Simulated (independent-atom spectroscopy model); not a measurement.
Calculated for a thin film: kinematic factor at the mean atomic weight, Rutherford cross section in the laboratory frame with L'Ecuyer screening, area = atoms × cross section. Energy loss, isotope splitting and nuclear resonances are left out, resolution is ideal, and atoms about as light as the ion give no peak. Conditions: 2 MeV ⁴He ions, scattering angle 170°.

Task: Which composition gives this spectrum?

```
energy (keV)  relative intensity
         856                 5.5
        1568                13.2
        1854               100.0
```

In this model the signal per atom, relative to the largest, is 0.0109 for the peak at 856, 0.132 for the peak at 1568, 1.00 for the peak at 1854.

A. Zn₂Bi₂F₅
B. Zn₂Bi₃F₇
C. Zn₂Bi₃F₅
D. ZnBiF₅

Result: D. Assignments: 856 F, 1568 Zn, 1854 Bi. Intensity over signal per atom gives F 5.5/0.0109 ≈ 500, Zn 13.2/0.132 ≈ 100, Bi 100.0/1.00 ≈ 100, in the ratio 5 : 1 : 1.
